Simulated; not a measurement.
**Calculated ²⁰⁹Bi NMR of the central transition for ZnBiF5**

Cell: a computed structure from the Materials Project (it need not be an observed phase), taken as it stands.

Space group C2/c (No. 15); a = 9.3665, b = 6.8103, c = 8.5978 Å, β = 117.97°.

| site | Wyckoff | site symmetry | x | y | z |
| --- | --- | --- | --- | --- | --- |
| Zn | 4e | 2 | 0.5000 | 0.0081 | 0.7500 |
| Bi | 4a | -1 | 0.0000 | 0.0000 | 0.5000 |
| F5 | 4e | 2 | 0.5000 | 0.6396 | 0.2500 |
| F7 | 8f | 1 | 0.2697 | 0.9430 | 0.1470 |
| F9 | 8f | 1 | 0.5253 | 0.1899 | 0.4354 |

One atom of each set is listed; the run and its k-mesh use a cell of 14 atoms with edges of 5.79, 5.79, 8.60 Å.

Level of theory: DFT, r2SCAN, plane waves and PAW, scalar-relativistic, 500 eV cutoff, Γ-centred 4×4×3 k-points, Fermi–Dirac smearing 0.02 eV.

²⁰⁹Bi has I = 9/2 and Q = -516.0 mb (Pyykkö 2018); at 9.4 T its Larmor frequency is ν₀ = 65.4 MHz (from the bare nuclear moment; shielding lowers the observed one by a per cent or two). Only the quadrupole interaction is simulated: positions count from each site's isotropic chemical shift, and shift anisotropy, dipolar and J coupling are left out.

Simulated pattern of one Bi site (static powder, Gaussian broadening 600 kHz):

```json
{"offset (kHz)": "-7057.7", "height": "0"}
{"offset (kHz)": "-6706.5", "height": "4"}
{"offset (kHz)": "-6355.4", "height": "15"}
{"offset (kHz)": "-6004.2", "height": "23"}
{"offset (kHz)": "-5653.0", "height": "25"}
{"offset (kHz)": "-5301.9", "height": "26"}
{"offset (kHz)": "-4950.7", "height": "27"}
{"offset (kHz)": "-4599.6", "height": "28"}
{"offset (kHz)": "-4248.4", "height": "29"}
{"offset (kHz)": "-3897.3", "height": "31"}
{"offset (kHz)": "-3546.1", "height": "32"}
{"offset (kHz)": "-3194.9", "height": "34"}
{"offset (kHz)": "-2843.8", "height": "36"}
{"offset (kHz)": "-2492.6", "height": "38"}
{"offset (kHz)": "-2141.5", "height": "41"}
{"offset (kHz)": "-1790.3", "height": "44"}
{"offset (kHz)": "-1439.2", "height": "49"}
{"offset (kHz)": "-1088.0", "height": "55"}
{"offset (kHz)": "-736.8", "height": "65"}
{"offset (kHz)": "-385.7", "height": "83"}
{"offset (kHz)": "-34.5", "height": "100"}
{"offset (kHz)": "316.6", "height": "89"}
{"offset (kHz)": "667.8", "height": "63"}
{"offset (kHz)": "1018.9", "height": "39"}
{"offset (kHz)": "1370.1", "height": "29"}
{"offset (kHz)": "1721.3", "height": "26"}
{"offset (kHz)": "2072.4", "height": "24"}
{"offset (kHz)": "2423.6", "height": "23"}
{"offset (kHz)": "2774.7", "height": "21"}
{"offset (kHz)": "3125.9", "height": "14"}
{"offset (kHz)": "3477.0", "height": "4"}
{"offset (kHz)": "3828.2", "height": "0"}
```

Q: Which |C_Q| and η does the pattern imply?

A: The pattern spans 9688 kHz before broadening and its centre of gravity is at -1292 kHz, which fixes P_Q; the places of the horns and steps fix η. That gives P_Q = 247 MHz, |C_Q| = 214 MHz and η = 1.00. The sign of C_Q can't be read from the pattern.

The largest force is 0.4 eV/Å, so the atoms aren't at the calculated equilibrium and relaxing them would move these values. Spin–orbit coupling is left out, which by the program's warning shifts gradients at and beside Bi by some per cent, and by up to a factor of two. Newer work puts Q(²⁰⁹Bi) near −420 mb, which would lower these couplings by about a fifth.

Run time: the run behind this (14 atoms in its input) took 64 s of wall time on one thread of Arm Neoverse V1, with a peak memory of 1.2 GiB. The command was `dft run input.yaml --threads 1 --pin off --max-ram 2560MiB --backend cpu --events-out ev --progress --plain --runs-dir out`. The host was shared with other jobs. The program was a development build.
